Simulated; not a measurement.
input.yaml

```yaml
crystal:
  lattice:
    - [4.7999309512, 0.0, 0.0]
    - [0.0, 2.7940353035, 0.0]
    - [-1.4489084541, 0.0, 6.7275917542]
  atoms:
    - { symbol: Ta, position: [0.767, 0.0, 0.326487] }
    - { symbol: Ta, position: [0.233, 0.0, 0.673513] }
    - { symbol: Rh, position: [0.269408, 0.5, 0.334702] }
    - { symbol: Rh, position: [0.730592, 0.5, 0.665298] }
    - { symbol: Rh, position: [0.5, 0.5, 0.0] }
    - { symbol: Rh, position: [0.0, 0.0, 0.0] }
basis:
  ecutwfc: 420
kpoints:
  mp_grid: { grid: [8, 12, 6] }
hamiltonian:
  xc: pbe
scf:
  occupations: { method: gaussian, width: 0.1 }
output:
  forces: true
  stress: true
  eigenvalues: true
```

Run as
```bash
dft run input.yaml --threads 1 --pin off --max-ram 1331MiB --backend cpu --events-out ev --progress --plain --runs-dir out
```

All numbers below come from DFT PBE, scalar-relativistic, plane waves, PAW.

Part of what the program printed, abridged (iterations and final results):

```
SCF iter   1: F=—  HF=-45478.483290 eV  |F-HF|=—  |Δ(HF+E_count)|=         —  Δρ=1.14e-2  dr2=1.68e-1  ethr=1.77e-3  ⟨swp⟩=5.3  Hψ=34162  notcnv=0
SCF iter   2: F=—  HF=-45478.475864 eV  |F-HF|=—  |Δ(HF+E_count)|=   7.43e-3  Δρ=5.37e-3  dr2=4.70e-2  ethr=1.79e-4  ⟨swp⟩=1.0  Hψ=12012  notcnv=0
SCF iter   3: F=—  HF=-45478.472361 eV  |F-HF|=—  |Δ(HF+E_count)|=   3.50e-3  Δρ=9.82e-4  dr2=1.46e-3  ethr=5.00e-5  ⟨swp⟩=1.0  Hψ=9949  notcnv=0
SCF iter   4: F=—  HF=-45478.472160 eV  |F-HF|=—  |Δ(HF+E_count)|=   2.01e-4  Δρ=2.64e-4  dr2=1.26e-4  ethr=1.56e-6  ⟨swp⟩=2.0  Hψ=13730  notcnv=0
SCF iter   5: F=—  HF=-45478.472150 eV  |F-HF|=—  |Δ(HF+E_count)|=   9.63e-6  Δρ=9.09e-5  dr2=1.08e-5  ethr=1.34e-7  ⟨swp⟩=1.1  Hψ=9954  notcnv=0
SCF iter   6: F=—  HF=-45478.472214 eV  |F-HF|=—  |Δ(HF+E_count)|=   6.41e-5  Δρ=1.97e-5  dr2=5.19e-7  ethr=1.14e-8  ⟨swp⟩=2.4  Hψ=13727  notcnv=0
SCF iter   7: F=-45478.472214 eV  HF=-45478.472214 eV  |F-HF|=3.14e-8  |Δ(HF+E_count)|=   2.01e-8  Δρ=9.18e-6  dr2=5.26e-8  ethr=1.06e-10  ⟨swp⟩=8.2  Hψ=36720  notcnv=0
SCF 1 converged in 7 iterations: F = -45478.472214 eV  dr2 = 5.26e-8
SCF converged after 7 iterations
Free energy (F): -45478.472214 eV
Harris-Foulkes:  -45478.472214 eV  (|F-HF|=3.14e-8)
Internal energy: -45478.445205 eV  (E = F + TS)
E sigma→0 (E₀):  -45478.458709 eV
Entropy (-TS):   -0.027010 eV (-4.502 meV/atom)
Fermi energy:    21.339967 eV
--- Per-component energies (eV) ---
  E_band       = -564.727918
  E_kinetic    = 3028.525149
  E_local      = -7834.373652  (includes V_loc(G=0)·N_el)
  E_nonlocal   = 1446.190844
  E_hartree    = 2815.336076
  E_xc         = -1326.849739
  E_vxc        = -1525.497120  (∫ρ·V_xc dr)
  E_paw        = -31140.740191  (= ΣΔE_a)
  E_vpaw       = -1310.247491  (= ΣTr[D̂ρ^β])
  E_aug_tail   = 0.003813  (compensation charges beyond the density's cutoff)
  E_ewald      = -12466.537504
  E_smearing   = -0.027010  (= −TS)
--- Forces (eV/Å), atoms counted from 1 ---
  atom   1  Ta    -0.07976458     0.00000000    -0.12518530
  atom   2  Ta     0.07976458     0.00000000     0.12518530
  atom   3  Rh    -0.10692224     0.00000000     0.02620258
  atom   4  Rh     0.10692224     0.00000000    -0.02620258
  atom   5  Rh     0.00000000     0.00000000     0.00000000
  atom   6  Rh     0.00000000     0.00000000     0.00000000
--- Stress (GPa, compression-positive) ---
        2.888583       0.000000       0.447018
        0.000000       4.579390       0.000000
        0.447021       0.000000       3.920258
  P = ⅓ Tr σ = 3.7961 GPa (37.961 kbar)
--- Band table (eV; the first three rows and the last of 182) ---
  k-point 0: bands = ["-57.3035", "-57.2642", "-57.2609", "-57.1969", "-46.6277", "-46.6075", "-25.3612", "-25.3249", "-25.2579", "-25.2554", "-25.1914", "-25.1050", "-25.0622", "-24.9925", "-24.9886", "-24.9802", "-24.9249", "-24.9013", "-13.3803", "-13.2037", "-13.1960", "-13.0222", "-12.5959", "-12.5695", "13.1124", "15.4826", "15.5676", "15.7432", "15.8604", "16.3586", "16.4688", "17.7264", "18.2254", "18.5427", "18.6844", "18.9778", "19.0710", "19.1025", "19.1951", "19.3614", "19.4653", "19.5748", "19.6378", "19.9636", "20.2069", "20.2109", "20.9308", "21.1616", "21.3461", "21.8274", "22.7864", "22.7920", "24.1339", "24.7151", "24.7496", "25.2292", "25.8397"]
  k-point 1: bands = ["-57.3028", "-57.2683", "-57.2575", "-57.1969", "-46.6279", "-46.6074", "-25.3607", "-25.3403", "-25.2705", "-25.2293", "-25.1829", "-25.1038", "-25.0616", "-25.0006", "-24.9926", "-24.9769", "-24.9248", "-24.9014", "-13.3761", "-13.2081", "-13.1917", "-13.0265", "-12.5964", "-12.5690", "13.2402", "15.3161", "15.6643", "15.7011", "15.8566", "16.0847", "16.7332", "17.6306", "18.1479", "18.5644", "18.6932", "18.7088", "18.8515", "19.0207", "19.0211", "19.3208", "19.3800", "19.7797", "19.9187", "20.2645", "20.3843", "20.5415", "20.9569", "21.2658", "21.4546", "21.8243", "22.3095", "22.7668", "23.9708", "24.7664", "24.8754", "25.5090", "25.7737"]
  k-point 2: bands = ["-57.3013", "-57.2730", "-57.2544", "-57.1969", "-46.6281", "-46.6072", "-25.3646", "-25.3569", "-25.2737", "-25.2198", "-25.1482", "-25.1032", "-25.0602", "-25.0214", "-24.9980", "-24.9731", "-24.9246", "-24.9016", "-13.3673", "-13.2134", "-13.1868", "-13.0356", "-12.5973", "-12.5681", "13.6019", "14.8490", "15.5972", "15.7157", "15.9377", "16.1102", "16.7512", "17.1876", "18.3467", "18.4571", "18.6043", "18.6603", "18.7041", "18.8920", "18.8998", "19.2971", "19.3796", "20.1167", "20.1253", "20.4034", "20.4580", "21.0670", "21.1162", "21.3670", "21.5617", "21.8201", "22.1457", "22.5448", "23.7064", "24.7440", "24.8785", "25.5512", "25.8969"]
  k-point 181: bands = ["-57.2592", "-57.2514", "-57.2428", "-57.1797", "-46.5609", "-46.5407", "-25.3882", "-25.3337", "-25.3158", "-25.2710", "-25.2412", "-25.1946", "-25.1787", "-25.1322", "-25.0868", "-25.0651", "-25.0182", "-24.9597", "-13.5713", "-13.5234", "-13.2559", "-13.1232", "-13.0705", "-12.9379", "15.5484", "15.5885", "15.8077", "15.8401", "16.1433", "16.4370", "16.4691", "16.5218", "17.8143", "17.9130", "17.9981", "18.1429", "19.0840", "19.2066", "19.2404", "19.7002", "19.8597", "20.9585", "21.1799", "21.7033", "21.7773", "21.7793", "21.9208", "22.7658", "22.8116", "22.9833", "23.0182", "23.7172", "24.3325", "25.1345", "25.5415", "25.6581", "25.7978"]
```

The run converged.

Spin–orbit coupling is left out, which can shift energies with elements as heavy as these.

Timing: the PBE single point behind this (6 atoms in its input) took 21 s (wall time) on one thread (processor not recorded). The program was a development build.
